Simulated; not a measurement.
A relaxation computed with an electronic-structure code, from input to last step.

```yaml
crystal:
  lattice:
    - [4.836826726, 0.0, 0.0]
    - [0.0, 5.9033096922, 0.0]
    - [0.0, 0.0, 3.6852427721]
  atoms:
    - { symbol: As, position: [0.0, 0.0, 0.0] }
    - { symbol: As, position: [0.5, 0.5, 0.5] }
    - { symbol: Au, position: [0.2004, 0.3787, 0.0] }
    - { symbol: Au, position: [0.7996, 0.6213, 0.0] }
    - { symbol: Au, position: [0.7004, 0.1213, 0.5] }
    - { symbol: Au, position: [0.2996, 0.8787, 0.5] }
basis:
  ecutwfc: 420
kpoints:
  mp_grid: { grid: [4, 4, 6] }
hamiltonian:
  xc: pbe
scf:
  occupations: { method: gaussian, width: 0.1 }
  lower_state_search: "off"
output:
  forces: true
  stress: true
  eigenvalues: true
relax:
  adjacent_minimum: "off"
  f_tol: 0.04
  max_steps: 70
  cell: { stress_tol: 0.4 }
```

```bash
dft run input.yaml --threads 1 --pin off --max-ram 2560MiB --backend cpu --events-out ev --progress --plain --runs-dir out
```

Level of theory: DFT PBE, scalar-relativistic, plane waves, PAW.

Of 30 frames 10 are shown, positions in Å and forces in eV/Å; the SCF threshold varies from step to step. Steps run on the plane waves of an earlier cell, with a Pulay correction in the pressure. The basis is chosen afresh for the last frame, the zero of the energies, and at times for earlier ones too; energy and pressure step there, also at an unchanged geometry. Here that happened at steps 17 (-36 meV/atom, 3.0 GPa), 28 (-4 meV/atom, 0.3 GPa); the frames before carry an error of that size. The mark taken_back stands on steps that the optimiser undid.

```xyz
6
Lattice="4.8368 0.0000 0.0000 0.0000 5.9033 0.0000 0.0000 0.0000 3.6852" Properties=species:S:1:pos:R:3:forces:R:3 pbc="T T T" step=1 free_energy_over_end_meV_per_atom=624.25 pressure_GPa=37.21
As    0.0000    0.0000    0.0000    0.0000    0.0000    0.0000
As    2.4184    2.9517    1.8426    0.0000    0.0000    0.0000
Au    0.9693    2.2356    0.0000    1.9977   -1.8920    0.0000
Au    3.8675    3.6677    0.0000   -1.9977    1.8920    0.0000
Au    3.3877    0.7161    1.8426    1.9977    1.8920    0.0000
Au    1.4491    5.1872    1.8426   -1.9977   -1.8920    0.0000
6
Lattice="5.0333 0.0000 0.0000 0.0000 6.4257 0.0000 0.0000 0.0000 4.0803" Properties=species:S:1:pos:R:3:forces:R:3 pbc="T T T" step=4 free_energy_over_end_meV_per_atom=145.55 pressure_GPa=0.04
As    0.0000    0.0000    0.0000    0.0000    0.0000    0.0000
As    2.5166    3.2128    2.0402    0.0000    0.0000    0.0000
Au    1.1123    2.3274    0.0000    0.0479   -0.0281    0.0000
Au    3.9210    4.0982    0.0000   -0.0479    0.0281    0.0000
Au    3.6289    0.8854    2.0402    0.0479    0.0281    0.0000
Au    1.4044    5.5403    2.0402   -0.0479   -0.0281    0.0000
6
Lattice="4.9272 0.0000 0.0000 0.0000 5.9337 0.0000 0.0000 0.0000 4.3588" Properties=species:S:1:pos:R:3:forces:R:3 pbc="T T T" step=7 free_energy_over_end_meV_per_atom=134.59 pressure_GPa=2.45
As    0.0000    0.0000    0.0000    0.0000    0.0000    0.0000
As    2.4636    2.9668    2.1794    0.0000    0.0000    0.0000
Au    1.2467    2.2263    0.0000   -0.1208   -0.0892    0.0000
Au    3.6805    3.7074    0.0000    0.1208    0.0892    0.0000
Au    3.7103    0.7405    2.1794   -0.1208    0.0892    0.0000
Au    1.2169    5.1931    2.1794    0.1208   -0.0892    0.0000
6
Lattice="5.6640 0.0000 0.0000 0.0000 5.1754 0.0000 0.0000 0.0000 4.3259" Properties=species:S:1:pos:R:3:forces:R:3 pbc="T T T" step=11 free_energy_over_end_meV_per_atom=112.97 pressure_GPa=-0.11
As    0.0000    0.0000    0.0000    0.0000    0.0000    0.0000
As    2.8320    2.5877    2.1630    0.0000    0.0000    0.0000
Au    1.3515    2.2070    0.0000    0.1428    0.1774    0.0000
Au    4.3125    2.9684    0.0000   -0.1428   -0.1774    0.0000
Au    4.1835    0.3807    2.1630    0.1428   -0.1774    0.0000
Au    1.4805    4.7947    2.1630   -0.1428    0.1774    0.0000
6
Lattice="5.9823 0.0000 0.0000 0.0000 4.4406 0.0000 0.0000 0.0000 4.4155" Properties=species:S:1:pos:R:3:forces:R:3 pbc="T T T" step=14 free_energy_over_end_meV_per_atom=114.36 pressure_GPa=2.55 taken_back
As    0.0000    0.0000    0.0000    0.0000    0.0000    0.0000
As    2.9911    2.2203    2.2077    0.0000    0.0000    0.0000
Au    1.4428    2.2667    0.0000    0.4687   -0.1402    0.0000
Au    4.5395    2.1739    0.0000   -0.4687    0.1402    0.0000
Au    4.4339   -0.0464    2.2077    0.4687    0.1402    0.0000
Au    1.5484    4.4870    2.2077   -0.4687   -0.1402    0.0000
6
Lattice="5.8378 0.0000 0.0000 0.0000 4.7753 0.0000 0.0000 0.0000 4.3742" Properties=species:S:1:pos:R:3:forces:R:3 pbc="T T T" step=17 free_energy_over_end_meV_per_atom=40.41 pressure_GPa=2.93
As    0.0000    0.0000    0.0000    0.0000    0.0000    0.0000
As    2.9189    2.3876    2.1871    0.0000    0.0000    0.0000
Au    1.4218    2.3882    0.0000   -0.0087   -0.0006    0.0000
Au    4.4160    2.3871    0.0000    0.0087    0.0006    0.0000
Au    4.3407   -0.0005    2.1871   -0.0087    0.0006    0.0000
Au    1.4971    4.7758    2.1871    0.0087   -0.0006    0.0000
6
Lattice="6.3671 0.0000 0.0000 0.0000 4.3604 0.0000 0.0000 0.0000 4.4848" Properties=species:S:1:pos:R:3:forces:R:3 pbc="T T T" step=20 free_energy_over_end_meV_per_atom=11.74 pressure_GPa=0.19
As    0.0000    0.0000    0.0000    0.0000    0.0000    0.0000
As    3.1835    2.1802    2.2424    0.0000    0.0000    0.0000
Au    1.6259    2.1754    0.0000    0.0676    0.0091    0.0000
Au    4.7412    2.1850    0.0000   -0.0676   -0.0091    0.0000
Au    4.8094    0.0048    2.2424    0.0676   -0.0091    0.0000
Au    1.5577    4.3556    2.2424   -0.0676    0.0091    0.0000
6
Lattice="6.5256 0.0000 0.0000 0.0000 4.1269 0.0000 0.0000 0.0000 4.5559" Properties=species:S:1:pos:R:3:forces:R:3 pbc="T T T" step=24 free_energy_over_end_meV_per_atom=8.34 pressure_GPa=1.02 taken_back
As    0.0000    0.0000    0.0000    0.0000    0.0000    0.0000
As    3.2628    2.0634    2.2780    0.0000    0.0000    0.0000
Au    1.7719    2.0611    0.0000    0.0535    0.0039    0.0000
Au    4.7537    2.0657    0.0000   -0.0535   -0.0039    0.0000
Au    5.0346    0.0023    2.2780    0.0535   -0.0039    0.0000
Au    1.4909    4.1246    2.2780   -0.0535    0.0039    0.0000
6
Lattice="6.7409 0.0000 0.0000 0.0000 3.9527 0.0000 0.0000 0.0000 4.5985" Properties=species:S:1:pos:R:3:forces:R:3 pbc="T T T" step=27 free_energy_over_end_meV_per_atom=4.76 pressure_GPa=-0.03
As    0.0000    0.0000    0.0000    0.0000    0.0000    0.0000
As    3.3705    1.9763    2.2992    0.0000    0.0000    0.0000
Au    1.9103    1.9763    0.0000   -0.0005    0.0000    0.0000
Au    4.8306    1.9764    0.0000    0.0005    0.0000    0.0000
Au    5.2807    0.0000    2.2992   -0.0005    0.0000    0.0000
Au    1.4602    3.9527    2.2992    0.0005    0.0000    0.0000
6
Lattice="6.8369 0.0000 0.0000 0.0000 3.8976 0.0000 0.0000 0.0000 4.5901" Properties=species:S:1:pos:R:3:forces:R:3 pbc="T T T" step=30 free_energy_over_end_meV_per_atom=0.00 pressure_GPa=0.11
As    0.0000    0.0000    0.0000    0.0000    0.0000    0.0000
As    3.4184    1.9488    2.2951    0.0000    0.0000    0.0000
Au    1.9553    1.9488    0.0000   -0.0107    0.0000    0.0000
Au    4.8816    1.9488    0.0000    0.0107    0.0000    0.0000
Au    5.3738    0.0000    2.2951   -0.0107    0.0000    0.0000
Au    1.4631    3.8976    2.2951    0.0107    0.0000    0.0000
```

The start puts this composition into another compound's structure type, which needn't suit it. At the end the space group is Immm (tolerance 0.05 Å).

The run took 8.6 min on 1 thread of Arm Neoverse V2, on a shared host, peak memory 0.51 GiB.

The k mesh is coarse. Spin–orbit coupling is left out, which can shift energies with elements as heavy as these.